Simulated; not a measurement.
A starting guess for GaP:

```yaml
crystal:
  lattice:
    - [0.00000, 2.52586, 2.52586]
    - [2.52586, 0.00000, 2.52586]
    - [2.52586, 2.52586, 0.00000]
  atoms:
    - { symbol: Ga, position: [0.00000, 0.00000, 0.00000] }
    - { symbol: P, position: [0.50000, 0.50000, 0.50000] }
```

Question: What pressure does PBE in a plane-wave PAW code find here?

Answer: 6.4 GPa.

Question: Cell and atoms are relaxed under the start's symmetry. What changes?

Answer: The volume grows by 6.6 % and the energy changes by -20 meV/atom; space group Fm-3m. Structure at the end of this first relaxation, on a coarse k-mesh:
```yaml
crystal:
  lattice:
    - [0.00000, 2.58026, 2.58026]
    - [2.58026, 0.00000, 2.58026]
    - [2.58026, 2.58026, 0.00000]
  atoms:
    - { symbol: Ga, position: [0.00000, 0.00000, 0.00000] }
    - { symbol: P, position: [0.50000, 0.50000, 0.50000] }
```

The start of the workflow was typed in or built on a structure type; neither database checked (COD, Materials Project) lists it. It is not the phase usual at ambient conditions (space group No. 216). The PBE relaxation kept the symmetry of its start; its stability against distortions is not shown here. Scalar-relativistic: spin–orbit coupling is off unless named, which matters more the heavier the elements.

Potentials: the later of the program's two PAW sets.
